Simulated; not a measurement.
Se:
```
CELL_PARAMETERS angstrom
      3.70558     0.00000     0.00000
     -1.85279     3.20913     0.00000
      0.00000     0.00000    33.00000
ATOMIC_POSITIONS crystal
  Se 0.66667 0.33333 0.45260
  Se 0.00000 0.00000 0.50000
  Se 0.33333 0.66667 0.54740
```
The layer is periodic in x and y and isolated along z.

In-plane strain on the r²SCAN+D4-relaxed layer, atoms relaxed; r²SCAN+D4 in a plane-wave PAW code. Strained cells keep their symmetry and size, so buckling under compression is not allowed; words on stability below refer to the unstrained layer.

```json
[
 {"strain x / y (%)": "-4 / -4", "ΔE (meV/atom)": "?", "tension xx (N/m)": "?", "tension yy (N/m)": "?", "thickness (Å)": "?"},
 {"strain x / y (%)": "-2 / -2", "ΔE (meV/atom)": "7.5", "tension xx (N/m)": "-1.59", "tension yy (N/m)": "-1.59", "thickness (Å)": "3.19"},
 {"strain x / y (%)": "-1 / 0", "ΔE (meV/atom)": "0.7", "tension xx (N/m)": "-0.61", "tension yy (N/m)": "-0.13", "thickness (Å)": "3.14"},
 {"strain x / y (%)": "0 / 0", "ΔE (meV/atom)": "0.0", "tension xx (N/m)": "0.00", "tension yy (N/m)": "0.00", "thickness (Å)": "3.13"},
 {"strain x / y (%)": "1 / 0", "ΔE (meV/atom)": "?", "tension xx (N/m)": "?", "tension yy (N/m)": "?", "thickness (Å)": "?"},
 {"strain x / y (%)": "2 / 2", "ΔE (meV/atom)": "6.8", "tension xx (N/m)": "1.31", "tension yy (N/m)": "1.31", "thickness (Å)": "3.07"},
 {"strain x / y (%)": "4 / 4", "ΔE (meV/atom)": "25.9", "tension xx (N/m)": "2.38", "tension yy (N/m)": "2.38", "thickness (Å)": "3.01"}
]
```

Q: Complete the blanks.

A: 
- -4 / -4, ΔE (meV/atom): 31.9
- -4 / -4, tension xx (N/m): -3.54
- -4 / -4, tension yy (N/m): -3.54
- -4 / -4, thickness (Å): 3.24
- 1 / 0, ΔE (meV/atom): 0.7
- 1 / 0, tension xx (N/m): 0.57
- 1 / 0, tension yy (N/m): 0.13
- 1 / 0, thickness (Å): 3.11

Space group P-3m1 (α-tellurene (1T)-type). The layer was typed in or built on a layer type; whether it exists free-standing was not checked. The r²SCAN+D4 relaxation kept the symmetry of its start; whether a distortion lowers the energy is not shown.

Potentials: the later of the program's two PAW sets.
